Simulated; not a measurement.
MgS:
```
CELL_PARAMETERS angstrom
      0.00000     2.59090     2.59090
      2.59090     0.00000     2.59090
      2.59090     2.59090     0.00000
ATOMIC_POSITIONS crystal
  Mg 0.00000 0.00000 0.00000
  S  0.50000 0.50000 0.50000
```

Relaxed with PBEsol. Special points in fractions of this cell's reciprocal vectors: Γ (0.000, 0.000, 0.000); X (0.500, 0.000, 0.500); U (0.625, 0.250, 0.625); K (0.375, 0.375, 0.750); L (0.500, 0.500, 0.500); W (0.500, 0.250, 0.750).

Question: List the band energies nearest the valence-band maximum at these points for PBEsol in a plane-wave PAW code.

Answer: In eV from the valence-band maximum; about four levels below and three above (degenerate sets whole), none deeper than 8.9 eV; points with the same levels are listed once.

| k | below | above |
|---|---|---|
| Γ | 0.00 0.00 0.00 | 3.69 7.80 7.80 7.80 |
| X | -4.31 -1.73 -1.73 | 2.73 4.19 11.99 |
| U | -3.80 -3.27 -1.40 | 3.83 6.60 9.65 |
| L | -4.95 -0.61 -0.61 | 4.41 6.81 6.81 |
| W | -3.33 -3.33 -2.42 | 5.25 7.83 7.83 |

Space group Fm-3m (rock salt). The PBEsol relaxation kept the symmetry of its start; phonons on a q-mesh show no instability.

Potentials: the earlier of the program's two PAW sets. The files were generated under PBE; for other functionals the program regenerates the frozen cores, and for LDA and PBEsol the local potential too.
